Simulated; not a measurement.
A starting guess for Si2Ru:

```xyz
3
Lattice="-1.5541 1.5541 3.8037 1.5541 -1.5541 3.8037 1.5541 1.5541 -3.8037" Properties=species:S:1:pos:R:3 pbc="T T T"
Ru     0.0000     0.0000     0.0000
Si     0.0000     0.0000     2.5508
Si     0.0000     0.0000     5.0567
```

Task: What pressure and largest force component does the unnamed program at the LDA level (PAW) find here?

Result: 8.5 GPa and 0.07 eV/Å.

Task: Cell and atoms are relaxed under the start's symmetry. What changes?

Result: The volume grows by 3.9 % and the energy changes by -22 meV/atom; space group I4/mmm. Structure at the end of this first relaxation, on an 11×11×11 k-mesh:
```xyz
3
Lattice="-1.5968 1.5968 3.7445 1.5968 -1.5968 3.7445 1.5968 1.5968 -3.7445" Properties=species:S:1:pos:R:3 pbc="T T T"
Ru     0.0000     0.0000     0.0000
Si     0.0000     0.0000     2.5141
Si     0.0000     0.0000     4.9749
```

A made-up cell: these elements were put on the sites of a structure type; neither database checked (COD, Materials Project) lists it. Its standing as an ambient phase is unchecked. Symmetry was held in the LDA relaxation; its stability against distortions is not shown here. The run is not spin-polarised.

Potentials: the later of the program's two PAW sets.
